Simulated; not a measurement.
**Question.** Each is relaxed and computed with r²SCAN in a plane-wave PAW code. Which is the only metal?
A) MgSe, rock salt
B) LiI, rock salt
C) ScAs, rock salt
D) RbCl, rock salt

**Answer.** C, ScAs, rock salt. ScAs: metal; RbCl: gap 5.55 eV (direct); MgSe: gap 2.48 eV (indirect); LiI: gap 5.00 eV (indirect). Standing as an ambient phase not checked: ScAs, rock salt. All cells were relaxed under the symmetry of their starts (and spin orders); stability against distortions was not tested throughout. Rows with no word on spin ran without spin polarisation. Spin–orbit coupling is left out wherever it is not named.

Potentials: the later of the program's two PAW sets.
